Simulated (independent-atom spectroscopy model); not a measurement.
# Microprobe k-ratios of LiNbO₃

Material: LiNbO₃, density 4.65 g/cm³ (nominal value). Simulated microprobe data: single-scattering Monte Carlo (8000 tracks, Dirac elastic cross sections, Joy-Luo stopping), k-ratios against notional pure-element standards, absorption on the way out, no fluorescence or Coster-Kronig feeding. H to Be give no line. Absorption of lines under 1 keV comes from tables that are poor there, so their k-ratios are uncertain by tens of per cent; lines near an edge of the matrix are ill-defined too.

Input settings:

```yaml
task: "epma"
elements: ["Li", "Nb", "O"]
counts: [1, 1, 3]
density: 4.65   # g/cm^3
beam_energy: 15.0   # keV
take_off_angle: 40   # deg
```

Beam 15 keV at normal incidence, take-off angle 40°.

```csv
line,mass share (%),k-ratio,k / mass fraction,escaping fraction,mean depth (nm)
Nb Lα,62.8,0.567,0.90,0.85,360
O Kα,32.5,0.0871,0.27,0.15,410
```

Run: 0.64 s of CPU time on 1 thread of Intel(R) Xeon(R) Processor @ 2.60GHz (shared host), peak memory 0.87 GiB. The time includes the standards where they had not yet been cached.
